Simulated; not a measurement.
Consider the following.

InAs:
```
InAs
1.0
    3.50586     0.00000     0.00000
    0.00000     3.50586     0.00000
    0.00000     0.00000     3.50586
In As
1 1
Direct
  0.00000   0.00000   0.00000
  0.50000   0.50000   0.50000
```

This is the PBEsol-relaxed structure.

### Question
All from PBEsol in a plane-wave PAW code, unless another level is named. Give the electronic character.

### Answer
metallic (no gap).

### Question
Give the density of states at the Fermi level.

### Answer
0.56 states/eV per atom (mean over ±0.08 eV).

### Question
Predict the formation energy from the elements (no fitted shifts).

### Answer
0.17 eV/atom.

### Question
Give the gap with spin–orbit coupling.

### Answer
none (metallic).

Space group Pm-3m (CsCl type). The cell is a constructed one: a structure type filled with these elements; neither database checked (COD, Materials Project) lists it. It is not the phase usual at ambient conditions (space group No. 216). The cell was relaxed with PBEsol under the symmetry of its start; of distortions, only those at the zone centre were tested. The references are the lowest solids computed at this level, not always the standard phases. Spin–orbit coupling is left out wherever it is not named.

Potentials: the earlier of the program's two PAW sets. The files were generated under PBE; for other functionals the program regenerates the frozen cores, and for LDA and PBEsol the local potential too.
